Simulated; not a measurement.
HfGe2:
```yaml
crystal:
  lattice:
    - [1.91682, -7.48428, 0.00000]
    - [1.91682, 7.48428, 0.00000]
    - [0.00000, 0.00000, 3.79392]
  atoms:
    - { symbol: Hf, position: [0.89517, 0.10483, 0.75000] }
    - { symbol: Hf, position: [0.10483, 0.89517, 0.25000] }
    - { symbol: Ge, position: [0.25026, 0.74974, 0.75000] }
    - { symbol: Ge, position: [0.74974, 0.25026, 0.25000] }
    - { symbol: Ge, position: [0.56116, 0.43884, 0.75000] }
    - { symbol: Ge, position: [0.43884, 0.56116, 0.25000] }
```

Relaxed with PBE. Special points in fractions of this cell's reciprocal vectors: Γ (0.000, 0.000, 0.000); Y (-0.500, 0.500, 0.000); C0 (-0.266, 0.734, 0.000); Σ0 (0.266, 0.266, 0.000); Z (0.000, 0.000, 0.500); A0 (0.266, 0.266, 0.500); E0 (-0.266, 0.734, 0.500); T (-0.500, 0.500, 0.500); S (0.000, 0.500, 0.000); R (0.000, 0.500, 0.500).

### Question
List the band energies nearest the Fermi level at these points for plane-wave PAW PBE.

### Answer
In eV from the Fermi level; about four levels below and three above (degenerate sets whole), none deeper than 8.9 eV; points with the same levels are listed once.

| k | below | above |
|---|---|---|
| Γ | -2.19 -2.10 -2.08 -0.23 | 1.45 1.70 1.78 |
| Y | -2.19 -1.91 -1.48 -0.04 | 1.40 1.40 1.53 |
| C0 | -1.49 -1.31 -0.61 -0.29 | 0.02 0.84 1.14 |
| Z | -2.42 -2.42 -1.63 -1.63 | 0.10 0.10 0.38 0.38 |
| A0 | -3.33 -3.33 -2.35 -2.35 | 1.56 1.56 2.74 2.74 |
| T | -0.58 -0.58 -0.16 -0.16 | 2.41 2.41 2.68 2.68 |
| S | -1.46 -0.51 -0.23 -0.13 | 0.44 1.15 2.09 |
| R | -3.26 -3.26 -2.38 -2.38 | 1.95 1.95 2.53 2.53 |

Space group Cmcm. The workflow started from an entry of the Crystallography Open Database (COD). Whether it is the stable phase at ambient conditions was not checked. Symmetry was held in the PBE relaxation; its stability against distortions is not shown here. No spin polarisation was allowed. Scalar-relativistic: spin–orbit coupling is off unless named, which matters more the heavier the elements.

Potentials: the later of the program's two PAW sets.
